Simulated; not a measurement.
**AuCu3-type ThP3**

The computed numbers are results of PBEsol, scalar-relativistic (no spin polarisation) in a plane-wave PAW code at 420 eV, 8×8×8 k-mesh, Gaussian smearing of 0.05 eV. The datasets are the program's generated set soft_2.

```xyz
4
Lattice="4.1487 0.0000 0.0000 0.0000 4.1487 0.0000 0.0000 0.0000 4.1487" Properties=species:S:1:pos:R:3 pbc="T T T"
Th    0.0000    0.0000    0.0000
P     0.0000    2.0744    2.0744
P     2.0744    2.0744    0.0000
P     2.0744    0.0000    2.0744
```

This is a trial structure made by placing the elements on a prototype's sites, so it needn't be the stable form.

The run above is the reference. The same cell was run again with other input settings; several of them aren't fit for production, so the rows show the settings' effect and aren't properties of the material.

| keys changed | outcome | ΔE (meV/atom) | P (GPa) | gap on the mesh (eV) | cell moment (μB) | largest force component (eV/Å) | SCF iterations | rough core-seconds | new warnings |
| --- | --- | --- | --- | --- | --- | --- | --- | --- | --- |
| none (reference) | converged | 0.0 | 0.0 | metal | – | 0.000 | – | – | – |
| kpoints.mp_grid.grid: [8, 8, 8] → [4, 4, 4] | converged | 37.1 | 0.2 | metal | – | 0.000 | 6 | 1.4 | – |
| scf.occupations.width: 0.05 → 0.2 | converged | 0.5 | 0.1 | metal | – | 0.000 | 6 | 2.3 | – |
| basis.ecutwfc: 420 → "500 eV" | converged | -0.8 | 0.0 | metal | – | 0.000 | 6 | 2.8 | – |
| scf.lower_state_search: "off" | converged | 0.0 | 0.0 | metal | – | 0.000 | 6 | 3 | – |
| scf.initial_density.chi_scale: 0.1 | converged | 0.0 | 0.0 | metal | – | 0.000 | 7 | 2.5 | – |

These changes also left energy (to 0.1 meV/atom), pressure, gap, moment and forces as in the reference: accuracy: "low".

ΔE is the energy with the smearing extrapolated to zero. It is left out where the change alters the Hamiltonian or the spin treatment. The varied runs start from atomic densities (corrected by the program's trained start where that serves), with the default search for lower states unless a row changes it.

**Question.** What happens with these changes: kpoints.mp_grid.shift: [0.5, 0.5, 0.5]; kpoints.mp_grid.grid: [8, 8, 8] → [6, 6, 6]?

**Answer.** outcome converged, ΔE (meV/atom) 2.8, P (GPa) 0.0, gap on the mesh (eV) metal, largest force component (eV/Å) 0.000, SCF iterations 6, rough core-seconds 1.4.

**Question.** What happens with these changes: kpoints.mp_grid.grid: [8, 8, 8] → [3, 3, 3]; scf.occupations.width: 0.05 → 0.005?

**Answer.** outcome converged, ΔE (meV/atom) 107.1, P (GPa) -1.0, gap on the mesh (eV) metal, largest force component (eV/Å) 0.000, SCF iterations 6, rough core-seconds 0.8.

Changing scf.initial_density.chi_scale only steers the path to self-consistency, so the energy stays within 0.5 meV/atom.

Of the reference: No spin–orbit coupling, a notable omission for heavy elements. The cell is a metal with an odd number of electrons, and spin polarisation wasn't tried.

Hardware for the timed runs behind this: 4 threads of Arm Neoverse V2. The hosts were shared with other jobs. The program was a development build.
